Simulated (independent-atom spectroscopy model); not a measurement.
## X-ray reflectivity of AlN / GaP / GaAs

Simulated: specular X-ray reflectivity by Parratt recursion with Névot-Croce roughness and Henke factors; no beam divergence or background; θ is the grazing angle of incidence, not 2θ. Photon energy 8047.8 eV; layers from the top.

```csv
layer,density (g/cm³),thickness (nm),roughness of its top (nm)
AlN,2.8,14.7,0.19
GaP,3.53,37.5,0.5
GaAs,5.32,substrate,0.16
```

(θ (°), log₁₀ R): (0.070, 0.00), (0.090, 0.00), (0.110, -0.01), (0.130, -0.01), (0.150, -0.01), (0.170, -0.01), (0.190, -0.01), (0.210, -0.02), (0.230, -0.03), (0.250, -0.09), (0.270, -0.80), (0.290, -0.77), (0.310, -0.48), (0.330, -2.83), (0.350, -1.08), (0.370, -1.32), (0.390, -2.50), (0.410, -1.61), (0.430, -1.61), (0.450, -2.39), (0.470, -2.47), (0.490, -2.01), (0.510, -2.33), (0.530, -3.53), (0.550, -2.42), (0.570, -2.28), (0.590, -2.74), (0.610, -3.11), (0.630, -2.49), (0.650, -2.45), (0.670, -2.92), (0.690, -3.34), (0.710, -2.78), (0.730, -2.76), (0.750, -3.31), (0.770, -3.77), (0.790, -3.06), (0.810, -3.04), (0.830, -3.63), (0.850, -3.73)

The reflectivity stays below one half from 0.27° on. Away from its ends the grid shows 8 minima deeper than 0.02 in log₁₀ R, and log₁₀ R is -3.7 at 0.85°.
